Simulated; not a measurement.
**AcGa3 in the AuCu3-type structure**

Level of theory: DFT, PBEsol, scalar-relativistic, no spin polarisation; plane waves to 600 eV with PAW datasets, Γ-centred 8×8×8 mesh, 0.05 eV Gaussian smearing. The datasets are the program's generated set soft_2.

```xyz
4
Lattice="4.5462 0.0000 0.0000 0.0000 4.5462 0.0000 0.0000 0.0000 4.5462" Properties=species:S:1:pos:R:3 pbc="T T T"
Ac    0.0000    0.0000    0.0000
Ga    0.0000    2.2731    2.2731
Ga    2.2731    2.2731    0.0000
Ga    2.2731    0.0000    2.2731
```

The structure was built from a prototype; whether the compound forms in it isn't claimed.

Cell and atoms are those of this level's equilibrium.

The cell has space group Pm-3m (read at 0.01 Å). In it the stress is 0.00, 0.00, 0.00, 0.00, 0.00, 0.00 GPa and the largest force component 0.000 eV/Å. Each change below starts from this cell, without further relaxation. Stress is in GPa, positive in compression, in the order xx, yy, zz, yz, xz, xy; energies are counted from the cell above and are free energies with the smearing's entropy, which match forces and stress in a metal.

Q: What happens when atom 2 (Ga) is moved by 0.05 Å along z?

A: The energy changes by 4.3 meV per cell, and the force on it along the shift is -0.173 eV/Å (−F/u = 3.45 eV/Å²). Stress: 0.00, 0.05, 0.03, 0.00, 0.00, 0.00.
```tsv
atom	Fx (eV/Å)	Fy	Fz
Ac1	0.000	0.000	0.182
Ga2	0.000	0.000	-0.173
Ga3	0.000	0.000	-0.001
Ga4	0.000	0.000	-0.008
```
In a harmonic crystal the energy would rise by −½F·u = ½ × 3.45 × 0.05² eV = 4.3 meV, which matches.

Q: What stress follows from an engineering strain of 2 % in xx, atoms carried along?

A: -1.93, -0.68, -0.68, 0.00, 0.00, 0.00 GPa; the energy changes by 11.6 meV per cell.
The change of the stress over the strain gives a clamped-atom stiffness of about 96 GPa for this component, a secant value that lies under the elastic constant in tension and over it in compression, by several per cent for each per cent of strain.
In a harmonic crystal the energy would rise by V(½Cε² − σ₀ε), with σ₀ the stress of the unstrained cell, = 11.3 meV, close to the run's value; the rest has the sign of the anharmonic part, which a secant stiffness overstates.

Scalar-relativistic only: spin–orbit splittings of the heavy atoms' levels are missing.

Timing: 3 timed runs behind this (PBEsol single point; inputs of 4 atoms) took 10 to 27 s of wall time each, on 4 threads (processor not recorded). The program was a development build.
